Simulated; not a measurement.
## Relaxing CaSc$_{2}$

These are results of DFT PBEsol, scalar-relativistic, plane waves, PAW, not measurements. Run with 420 eV cutoff, 12×12×10 k-mesh, Gaussian smearing of 0.10 eV, no spin polarisation.

What was changed in CaGa2: Ga → Sc on all its sites, cell and atoms relaxed.

Input:

```yaml
crystal:
  lattice:
    - [4.9707221239, 0.0, 0.0]
    - [-2.4853610619, 4.3047716345, 0.0]
    - [0.0, 0.0, 4.6032476774]
  atoms:
    - { symbol: Ca, position: [0.0, 0.0, 0.0] }
    - { symbol: Sc, position: [0.3333333333, 0.6666666667, 0.5] }
    - { symbol: Sc, position: [0.6666666667, 0.3333333333, 0.5] }
basis:
  ecutwfc: 420
kpoints:
  mp_grid: { grid: [12, 12, 10] }
hamiltonian:
  xc: pbesol
scf:
  occupations: { method: gaussian, width: 0.1 }
output:
  forces: true
  stress: true
  eigenvalues: true
relax:
  adjacent_minimum: "off"
  f_tol: 0.01
  max_steps: 60
  cell: { stress_tol: 0.1 }
```

F is the free energy. Steps run on the plane waves of an earlier cell, but the last one, and at times one on the way, on a freshly chosen basis, so a repeated geometry can differ a little in energy.

Steps:

| step | F − F(1) (eV) | largest force component (eV/Å) | V (Å³/atom) | P (GPa) |
| --- | --- | --- | --- | --- |
| 1 | 0.0000 | 0.000 | 32.833 | -1.26 |
| 2 | -0.2752 | 0.000 | 32.062 | -1.49 |
| 3 | -0.5558 | 0.000 | 31.112 | -1.53 |
| 4 | -0.8276 | 0.000 | 30.067 | -1.28 |
| 5 | -1.0545 | 0.000 | 28.907 | -0.59 |
| 6 | -1.1967 | 0.000 | 27.921 | 0.28 |
| 7 | -1.2248 | 0.000 | 27.959 | 0.03 |
| 8 | -1.2250 | 0.000 | 27.970 | 0.00 |
| 9 | -1.2251 | 0.000 | 27.970 | 0.01 |

Relaxed structure:

```cif
data_structure
_symmetry_space_group_name_H-M 'P 1'
_symmetry_Int_Tables_number 1
_cell_length_a 5.3828
_cell_length_b 5.3828
_cell_length_c 3.3440
_cell_angle_alpha 90.000
_cell_angle_beta 90.000
_cell_angle_gamma 120.000
_cell_volume 83.91
loop_
_atom_site_label
_atom_site_type_symbol
_atom_site_fract_x
_atom_site_fract_y
_atom_site_fract_z
_atom_site_occupancy
Ca1 Ca 0.00000 0.00000 0.00000 1
Sc1 Sc 0.33333 0.66667 0.50000 1
Sc2 Sc 0.66667 0.33333 0.50000 1
```

It takes space group P6/mmm (No. 191, hexagonal). Conventional cell: a = 5.383 Å, b = 5.383 Å, c = 3.344 Å, α = 90.00°, β = 90.00°, γ = 120.00°. Ca (site symmetry 6/mmm) is surrounded by 2 Ca at 3.34 Å and 12 Sc at 3.53 Å. Sc (site symmetry -6m2) has 5 Sc at 3.11 to 3.34 Å and 6 Ca at 3.53 Å as nearest neighbours.

The run converged. The run took about 100 core-seconds.